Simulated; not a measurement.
MgSe:
Space group P6₃mc (No. 186); a = b = 4.172 Å, c = 6.715 Å, α = β = 90.00°, γ = 120.00°

```
atom  site  symmetry       x       y       z
----  ----  --------  ------  ------  ------
Mg      2b       3m.  0.6667  0.3333  0.4978
Se      2b       3m.  0.3333  0.6667  0.3772
```

Relaxed with LDA.

### Question
Decompose the optical modes at the zone centre into irreducible representations, and say which are infrared and Raman allowed.

### Answer
Point group 6mm: Γ_opt = A1 + 2B1 + E1 + 2E2. Infrared: A1, E1. Raman: A1, E1, E2.

### Question
Assign frequencies (DFPT, plane-wave PAW LDA; without the LO–TO term).

### Answer
E2 54, B1 163, A1 269, E2 277, E1 281, B1 297 cm⁻¹.

Subscripts of B labels follow the axes of the standard setting.

Space group P6_3mc (wurtzite). The workflow started from a Materials Project entry (that database holds measured and hypothetical structures alike); the Crystallography Open Database copy checked does not list it. COD files the formula under space group No. 225, so this cell is another polymorph or a model. Whether it is the stable phase at ambient conditions was not checked. The cell was relaxed with LDA under the symmetry of its start; phonons on a q-mesh show no instability.

Potentials: the later of the program's two PAW sets.
